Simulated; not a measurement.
BN (NiAs type, P6_3/mmc), a = 2.500 Å, b = 2.500 Å, c = 4.022 Å, α = 90.00°, β = 90.00°, γ = 120.00°.

This is the PBE-relaxed structure.

Q: All from plane-wave PAW PBE, unless another level is named. Predict the Born charges (a third of the trace).

A: B +3.59, N -3.59 e.

Q: Predict the Bader charges.

A: B +1.98, N -1.98 e.

Q: Give the electronic dielectric constant ε∞ (DFPT).

A: 8.17 (xx = yy), 9.33 (zz).

A made-up cell: these elements were put on the sites of a structure type. Its sites differ from those of the usual phase in this space group: another stacking or structure type. Symmetry was held in the PBE relaxation. At this level the phase is dynamically unstable (imaginary phonons). Its formation energy is positive at this level.

Potentials: the later of the program's two PAW sets.
